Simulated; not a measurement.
Mo2CCl2:
```xyz
5
Lattice="3.3493 0.0000 0.0000 -1.6746 2.9005 0.0000 0.0000 0.0000 37.0000" Properties=species:S:1:pos:R:3 pbc="T T F"
Cl     0.0000     1.9337    15.8206
Mo     1.6746     0.9668    17.5759
C      0.0000     0.0000    18.5000
Mo     0.0000     1.9337    19.4241
Cl     1.6746     0.9668    21.1794
```
The layer is periodic in x and y and isolated along z.

Relaxed with r²SCAN+D4. Special points in fractions of this cell's reciprocal vectors: Γ (0.000, 0.000, 0.000); M (0.500, 0.000, 0.000); K (0.333, 0.333, 0.000).

List the band energies nearest the valence-band maximum at these points for r²SCAN+D4 with spin–orbit coupling (plane waves, PAW).

In eV from the valence-band maximum; about four levels below and three above (degenerate sets whole), none deeper than 8.9 eV; points with the same levels are listed once.

```json
[
 {"k": "Γ", "below": "-3.15 -3.15 -3.15 -3.15 0.00 0.00", "above": "0.76 0.76 0.80 0.80"},
 {"k": "M", "below": "-0.89 -0.89 -0.01 -0.01", "above": "0.47 0.47 0.67 0.67"},
 {"k": "K", "below": "-1.70 -1.70 -1.64 -1.64", "above": "0.99 0.99 1.09 1.09"}
]
```

Space group P-3m1 (M2XT2 MXene (fcc sites)-type). The layer was typed in or built on a layer type; whether it exists free-standing was not checked. The r²SCAN+D4 relaxation kept the symmetry of its start; its stability against distortions is not shown here. The run is not spin-polarised.

Potentials: the later of the program's two PAW sets.
